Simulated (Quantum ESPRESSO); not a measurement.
```
K2TiF6
1.0
    5.68506     0.00000     0.00000
   -2.84253     4.92341     0.00000
    0.00000     0.00000     4.59016
K Ti F
2 1 6
Direct
  0.33333   0.66667   0.69779
  0.66667   0.33333   0.30221
  0.00000   0.00000   0.00000
  0.31684   0.15842   0.77230
  0.68316   0.84158   0.22770
  0.84158   0.15842   0.77230
  0.15842   0.84158   0.22770
  0.84158   0.68316   0.77230
  0.15842   0.31684   0.22770
```
Geometry: a computed entry of the Materials Project; it was not checked against measured cells. It is K2TiF6 in P-3m1; whether this form has been observed was not checked. Stability against distortions was not tested. Forces on the atoms reach 0.12 eV/Å at this level. The run has no spin polarisation.

A lattice sum over point charges, one formal value an element (K +1, Ti +4, F -1), with no Sternheimer factor, costs far less than a self-consistent run. Taken along the main axis of each site's self-consistent tensor, it gives:

| site | V along that axis, point charges (a.u.) |
|---|---|
| K (atoms 1, 2) | -0.008 |
| Ti (atom 3) | 0.003 |
| F (atoms 4, 5, 6, 7, 8, 9) | 0.154 |

How do the values of PBE PAW (JTH datasets; density from pw.x of a modified build of Quantum ESPRESSO, gradients reconstructed from it by a script) compare?


```csv
site,"Vzz, PAW (a.u.)",PAW over point charges
K,-0.022,2.7
Ti,0.145,45
F,0.440,2.9
```
  Cores are frozen. Against all-electron runs on small test molecules, this scheme's |Vzz| missed by +10 % on K, −6 to +4 % (−29 % in KF) on F. Ti had no test against all-electron runs.
